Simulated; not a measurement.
# RaTe, relaxed from a CuPt-type start to space group Fm-3m (read at 0.02 Å)

Computed with an electronic-structure code (plane waves, PAW, 600 eV cutoff): PBEsol, scalar-relativistic, no spin polarisation, 6×6×6 k-mesh, Gaussian smearing of 0.05 eV. The datasets are the program's generated set soft_2.

```
Ra Te
1.0
     2.52515    1.45789    4.12470
    -2.52515    1.45789    4.12470
     0.00000   -2.91579    4.12470
Ra Te
1 1
Cartesian
  0.0000 0.0000 6.1870
  0.0000 0.0000 0.0000
```

This is a trial structure: the heavier alkaline earths' oxides and chalcogenides take the rock-salt structure.

The cell above was scaled in volume, and shape and atoms were relaxed at each volume within its symmetry. Energies are counted from the cell above.

Cell and atoms are those of this level's equilibrium.

```csv
V (Å³/atom),ΔE (meV/atom),P (GPa),gap on the mesh (eV)
43.73,7.4,1.35,1.63
44.64,1.8,0.64,1.67
45.55,0.0,0.00,1.71
46.47,1.7,-0.57,1.75
47.38,6.4,-1.08,1.78
```

Q: What do the points give for the equilibrium volume, the bulk modulus and its pressure derivative (third-order Birch–Murnaghan)?

A: V0 = 45.55 Å³/atom, B0 = 30 GPa, B0′ = 4.5.

B0·V0 = 30.1 GPa × 45.55 Å³ = 8.56 eV/atom sets the scale: near the minimum ΔE ≈ ½ B0 V0 x², with x = V/V0 − 1, and a pressure of 0.3 GPa squeezes the volume by about 1 %. At the ends of the curve: x = −4.0 % predicts 6.8 meV/atom and the run gives 7.4; x = +4.0 % predicts 6.8 meV/atom and the run gives 6.4. The curve is steeper than the parabola on the compressed side and flatter on the expanded side: the bulk modulus rises with pressure.

Semilocal functionals underestimate band gaps, commonly by a third or more. These numbers lack spin–orbit coupling.

Wall times with 2 atoms in the input, where recorded: PBEsol fixed-volume relaxation (4 runs), 2.3 to 2.8 s each; PBEsol single point, 4.5 s. They ran on 4 threads of Intel Xeon Platinum 8581C (Emerald Rapids). Launch command: `dft run input.yaml --threads 4 --pin off --max-ram 4096MiB --backend cpu --events-out ev --progress --plain --runs-dir out`. This isn't a like-for-like benchmark. The hosts were shared with other jobs. The program was a development build.
